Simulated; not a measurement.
What DFT gives for AuCNO

```
N Au O C
1.0
     5.36681    0.00000    0.00000
     0.00000    6.24836    0.00000
     0.00000    0.00000    3.34972
N Au O C
2 2 2 2
Direct
  0.78650 0.25000 0.22110
  0.21350 0.75000 0.77890
  0.00000 0.00000 0.00000
  0.00000 0.50000 0.00000
  0.37720 0.25000 0.44150
  0.62280 0.75000 0.55850
  0.57920 0.25000 0.32590
  0.42080 0.75000 0.67410
```

Single point with PBE, no spin polarisation. Cutoff 420 eV, PAW datasets, 5×4×8 Γ-centred k mesh, fermi-dirac filling (width 0.1422 eV).

**Formation energy.** -0.02 eV an atom against the elements' usual phases (free molecules for gases, crystals otherwise, with no correction for O₂ or N₂), too near zero to call. Relaxing would lower it.
**Electronic structure.** The gap is 2.35 eV, indirect (the least direct gap found is 2.59 eV). A semilocal functional usually gives too small a gap.
**Stress.** The pressure is 13.5 GPa (compression positive), so with the atoms held at these fractions the cell would first expand; the forces are large, so a full relaxation may end otherwise. The principal stresses 2.3, 5.4, 32.8 GPa differ, so its shape would change too.
**Forces.** The largest is on N1 (and as large on other atoms): 5.46 eV/Å, components (5.02, 0.00, -2.14). It makes 174° with the line to a nearest neighbour, C7 at 1.17 Å, pointing away from it.

Origin: a known structure type with other elements, at an estimated volume, so it need not be a known compound. Caveats: no spin-orbit coupling, which can shift this gap by tenths of an eV; atoms or cell far from equilibrium.

The run behind this (8 atoms in its input) needed 91 s (wall time) on one thread (processor not recorded). The program was a development build.
